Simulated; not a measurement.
With PBE in a plane-wave PAW code, InBi in the tetragonal phase (P4/nmm; In on 2a, Bi on 2c) relaxes to a = 4.982 Å, c = 5.018 Å. In has 4 nearest neighbours from 3.18 Å (tetrahedral). Against the elements it lies at -0.004 eV/atom, with no fitted shifts.

Electronic character: metallic (no gap).

An equation-of-state fit gives a bulk modulus of 30.7 GPa.

The workflow started from a Materials Project entry (that database holds measured and hypothetical structures alike); the Crystallography Open Database files this formula in space group No. 129, but the cells were not matched. Whether it is the stable phase at ambient conditions was not checked. Symmetry was held in the PBE relaxation; its stability against distortions is not shown here. Axis ratios of metals converge slowly with the k-mesh, so a and c are less sure than the volume. The references are the lowest solids computed at this level, not always the standard phases. Spin–orbit coupling is left out wherever it is not named.

Potentials: the later of the program's two PAW sets.
